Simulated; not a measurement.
Sb:
```
CELL_PARAMETERS angstrom
      2.14706     1.23961     3.65650
     -2.14706     1.23961     3.65650
      0.00000    -2.47922     3.65650
ATOMIC_POSITIONS crystal
  Sb 0.23583 0.23583 0.23583
  Sb 0.76417 0.76417 0.76417
```

Relaxed with LDA. Special points in fractions of this cell's reciprocal vectors: Γ (0.000, 0.000, 0.000); T (0.500, 0.500, 0.500); H2 (0.757, 0.243, 0.500); H0 (0.500, -0.243, 0.243); L (0.500, 0.000, 0.000); S0 (0.372, -0.372, 0.000); S2 (0.628, 0.000, 0.372); F (0.500, 0.000, 0.500).

### Question
List the band energies nearest the Fermi level at these points for LDA in a plane-wave PAW code.

### Answer
In eV from the Fermi level; about four levels below and three above (degenerate sets whole), none deeper than 8.9 eV; points with the same levels are listed once.

```json
[
 {"k": "Γ", "below": "-4.70 -1.93 -1.79 -1.79", "above": "2.42 2.90 2.90"},
 {"k": "T", "below": "-1.21 -1.21 -0.42", "above": "0.01 0.01 1.00"},
 {"k": "H2", "below": "-5.05 -4.97 -0.51", "above": "0.66 4.79 4.83"},
 {"k": "L", "below": "-1.72 -1.55 -0.26 -0.12", "above": "0.28 0.35 8.00"},
 {"k": "S0", "below": "-5.40 -3.19 -2.89", "above": "2.97 3.48 4.14"},
 {"k": "F", "below": "-7.93 -5.61 -3.77 -3.73", "above": "1.66 5.18 5.59"}
]
```

Space group R-3m (A7 (α-As type)). The cell was relaxed with LDA under the symmetry of its start. The Fermi level of a semimetal is unsure by some 0.05 eV on such meshes. Scalar-relativistic: spin–orbit coupling is off unless named, which matters more the heavier the elements.

Potentials: the earlier of the program's two PAW sets. The files were generated under PBE; for other functionals the program regenerates the frozen cores, and for LDA and PBEsol the local potential too.
